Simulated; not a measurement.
input.yaml:

```yaml
crystal:
  lattice:
    - [3.6576612809, 0.0, -0.0148290599]
    - [0.0, 3.75824536, 0.0]
    - [-1.5677002313, 0.0, 9.0478265008]
  atoms:
    - { symbol: B, position: [0.8375278827, 0.0, 0.5566331056] }
    - { symbol: B, position: [0.1624721173, 0.0, 0.4433668944] }
    - { symbol: C, position: [0.5, 0.5, 0.0] }
    - { symbol: C, position: [0.8788415974, 0.0, 0.7237853496] }
    - { symbol: C, position: [0.1211584026, 0.0, 0.2762146504] }
    - { symbol: Th, position: [0.0, 0.0, 0.0] }
    - { symbol: Th, position: [0.3703204906, 0.5, 0.6963692392] }
    - { symbol: Th, position: [0.6296795094, 0.5, 0.3036307608] }
basis:
  ecutwfc: 420
  ecutrho_ratio: 4
kpoints:
  mp_grid: { grid: [6, 6, 4] }
hamiltonian:
  xc: pbesol
scf:
  occupations: { method: gaussian, width: 0.05 }
output:
  forces: true
  stress: true
  eigenvalues: true
relax:
  f_tol: 0.01
  max_steps: 40
  cell: { stress_tol: 0.1, fix: [volume] }
```

Launched as:
```sh
dft run input.yaml --threads 8 --pin off --max-ram 12288MiB --backend cpu --events-out ev --progress --plain --runs-dir out
```

The chain of runs began from a structure of the Materials Project database, expanded in volume; all values here are this work's own. Such entries can be computed or ordered models and not known phases.

What the program printed, in part:

```
Pseudopotentials: kind: paw
Pseudopotential: B, paw, valence charge 3, recommended cutoff 420 eV (normal), B.paw
Pseudopotential: C, paw, valence charge 4, recommended cutoff 420 eV (normal), C.paw
Pseudopotential: Th, paw, valence charge 12, recommended cutoff 420 eV (normal), Th.paw
Crystal: 8 atoms, lattice volume = 124.288 Å³
Basis set: ecut = 420 eV, 2433 PW (Γ), exchange–correlation on 50×54×128 points (8 copies of the dense FFT grid, shifted against one another)
Bands: 35, of which v1, the nominal top of the filled ones, is band 27 counted from 1 (26 counted from 0)
Symmetry: 4 space group operations
Space group: P2/m (ITA 10), of the structure as read, at distance tolerance 5.0e-5 Å
k-points: 56 of 144
Initial density: superposition of atomic densities (neutral atoms: chi_scale 0, normalization atom), corrected by the library's trained network
Initial wavefunctions: pseudopotential atomic-orbital guess
Functional: x = pbesol(κ = 0.804, μ = 0.12346), c = pbesol(β = 0.046)
```

SCF trace (energy estimate counted from the last row; the run made several SCF loops, for ionic steps, more bands or searches for a lower state, numbered loop.iteration):
| iteration | ΔE (eV) | density residual (eV) |
| --- | --- | --- |
| 1.1 | -0.055 | 3.48e-1 |
| 1.2 | -0.007 | 4.82e-2 |
| 1.3 | -1.9e-03 | 1.11e-2 |
| 1.4 | 3.0e-04 | 7.24e-4 |
| 1.5 | 4.8e-04 | 7.13e-5 |
| 1.6 | 4.8e-04 | 2.62e-6 |
| 1.7 | 4.8e-04 | 5.60e-7 |
| 1.8 | 4.8e-04 | 1.20e-8 |
| 2.1 | 5.8e-04 | 1.48e-3 |
| 2.2 | 7.8e-04 | 3.10e-4 |
| 2.3 | 8.6e-04 | 1.98e-4 |
| 2.4 | 8.8e-04 | 2.89e-6 |
| 2.5 | 8.7e-04 | 1.20e-7 |
| … | … | … |
| 4.6 | 0.000 | 9.31e-10 |
| 5.1 | 8.0e-06 | 5.64e-9 |
| 5.2 | 0.000 | 1.96e-9 |
| 5.3 | 0.000 | 2.66e-10 |

```
SCF converged after 3 iterations
Free energy (F): -40217.187702 eV
E sigma→0 (E₀):  -40217.186120 eV
Entropy (-TS):   -0.003165 eV (-0.396 meV/atom)
Fermi energy:    14.185924 eV
--- Per-component energies (eV) ---
  E_band       = 116.918124
  E_kinetic    = 1038.248272
  E_local      = -1101.486517  (includes V_loc(G=0)·N_el)
  E_nonlocal   = 581.694035
  E_hartree    = 277.207916
  E_xc         = -1368.997579
  E_vxc        = -792.392919  (∫ρ·V_xc dr)
  E_paw        = -36054.654812  (= ΣΔE_a)
  E_vpaw       = -163.560631  (= ΣTr[D̂ρ^β])
  E_aug_tail   = 0.000013  (compensation charges beyond the density's cutoff)
  E_ewald      = -3589.700575
  E_core_change = 0.504709  (= ΣΔE_core)
  E_smearing   = -0.003165  (= −TS)
--- Forces (eV/Å), atoms counted from 1 ---
  atom   1  B      0.00161906     0.00000000    -0.00821018
  atom   2  B     -0.00161906     0.00000000     0.00821018
  atom   3  C      0.00000000     0.00000000     0.00000000
  atom   4  C      0.00124316     0.00000000    -0.00535358
  atom   5  C     -0.00124316     0.00000000     0.00535358
  atom   6  Th     0.00000000     0.00000000     0.00000000
  atom   7  Th    -0.00649068     0.00000000     0.00477067
  atom   8  Th     0.00649068     0.00000000    -0.00477067
--- Stress (GPa, compression-positive) ---
       -0.287242       0.000000       0.021249
        0.000000      -0.271215       0.000000
        0.021249       0.000000      -0.253845
  P = ⅓ Tr σ = -0.2708 GPa (-2.708 kbar)
--- Relaxed structure (4 steps of the walk, 3 accepted, 1 SCFs on fresh bases) ---
  F+E_penalty+E_count = -40217.18770208 eV   max|allowed force component| = 8.210e-3 eV/Å   (the final SCF, on the basis selected at the relaxed cell)
  cell:  # Å, volume = 124.2876 Å³
    - [3.65046, 0.00000, -0.01935]
    - [0.00000, 3.76398, 0.00000]
    - [-1.57577, 0.00000, 9.05387]
  atoms:
    - { symbol: B, position: [0.83709, 0.00000, 0.55673] }
    - { symbol: B, position: [0.16291, 0.00000, 0.44327] }
    - { symbol: C, position: [0.5, 0.5, 0.0] }
    - { symbol: C, position: [0.87893, 0.00000, 0.72375] }
    - { symbol: C, position: [0.12107, 0.00000, 0.27625] }
    - { symbol: Th, position: [0.00000, 0.00000, 0.00000] }
    - { symbol: Th, position: [0.36956, 0.5, 0.69633] }
    - { symbol: Th, position: [0.63044, 0.5, 0.30367] }
```

In short (PBEsol): energy lowered by 0.1 meV/atom, pressure -0.3 GPa, gap on the mesh zero (metallic).

Scalar-relativistic only: spin–orbit splittings of the heavy atoms' levels are missing.

The PBEsol fixed-volume relaxation behind this (8 atoms in its input) took 11 s (wall time) on 8 threads (processor not recorded). The program was a development build.
